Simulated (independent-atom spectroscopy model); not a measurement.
## X-ray reflectivity of Ir / InP

Simulated: specular X-ray reflectivity by Parratt recursion with Névot-Croce roughness and Henke factors; no beam divergence or background; θ is the grazing angle of incidence, not 2θ. Photon energy 10000 eV; layers from the top.

```
layer  density (g/cm³)  thickness (nm)  roughness of its top (nm)
   Ir            20.62            2.04                       0.22
  InP             4.81       substrate                       0.16
```

(θ (°), log₁₀ R): (0.100, -0.02), (0.150, -0.03), (0.200, -0.05), (0.250, -0.21), (0.300, -0.47), (0.350, -0.64), (0.400, -0.78), (0.450, -0.91), (0.500, -1.02), (0.550, -1.13), (0.600, -1.24), (0.650, -1.34), (0.700, -1.45), (0.750, -1.55), (0.800, -1.64), (0.850, -1.74), (0.900, -1.85), (0.950, -1.95), (1.000, -2.05), (1.050, -2.16), (1.100, -2.27), (1.150, -2.39), (1.200, -2.51), (1.250, -2.63), (1.300, -2.76), (1.350, -2.91), (1.400, -3.06), (1.450, -3.22), (1.500, -3.40), (1.550, -3.61), (1.600, -3.84), (1.650, -4.12), (1.700, -4.46), (1.750, -4.86), (1.800, -5.18), (1.850, -5.02), (1.900, -4.73), (1.950, -4.51), (2.000, -4.35), (2.050, -4.23), (2.100, -4.14), (2.150, -4.08), (2.200, -4.04), (2.250, -4.01), (2.300, -4.00), (2.350, -3.99), (2.400, -4.00), (2.450, -4.01), (2.500, -4.03), (2.550, -4.06)

The reflectivity stays below one half from 0.3° on. Away from its ends the grid shows 1 minimum deeper than 0.02 in log₁₀ R, and log₁₀ R is -4.1 at 2.55°.
